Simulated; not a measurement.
**GeSe7 and its competing phases**

Method: DFT PBE, scalar-relativistic, plane waves, PAW. All cells share a 420 eV cutoff and Γ-centred k meshes spaced at most about 0.3 Å⁻¹ (about 0.25 or finer for metals, 2π included). No spin polarisation.

The zero of energy is the elements' standard structures at the same level; no fitted shifts are applied.

These are static total energies at zero pressure. No dispersion correction is applied, so the spacing and binding between layers, chains or molecules are poorly described (Ge4Se9 Pca2_1). The reference form of Se is held partly by dispersion forces, which this level lacks.

The competitors are the elements and 3 reference phases of this chemical system (from databases or known types: Ge4Se9, GeSe, GeSe2), relaxed at the same level; other known phases may be missing.

The candidate was reached from: Mg7Sc type (Fm-3m).

Space group Fm-3m (No. 225). a = 8.714 Å, b = 8.714 Å, c = 8.714 Å, α = 90.00°, β = 90.00°, γ = 90.00°
```json
{"atom": "Ge", "site": "4a", "symmetry": "m-3m", "x": "0.0000", "y": "0.0000", "z": "0.0000"}
{"atom": "Se", "site": "4b", "symmetry": "m-3m", "x": "0.5000", "y": "0.0000", "z": "0.0000"}
{"atom": "Se", "site": "24d", "symmetry": "m.mm", "x": "0.2500", "y": "0.2500", "z": "0.0000"}
```

Problem. Into what would it decompose?

Solution. Its formation energy is 0.608 eV/atom. The lowest competing mixture at this composition is this:

```
 phase      space group             source  share of atoms  ΔE_f (eV/atom)
    Se                -            element          0.5938           0.000
Ge4Se9  Pca2_1 (No. 29)  Materials Project          0.4062          -0.255
```

The mixture lies at -0.104 eV/atom, and the candidate lies 0.71 eV/atom above it. The candidate matches no cell in the subsets of the Crystallography Open Database and the Materials Project at hand. The margin is far too high for a likely synthesis.
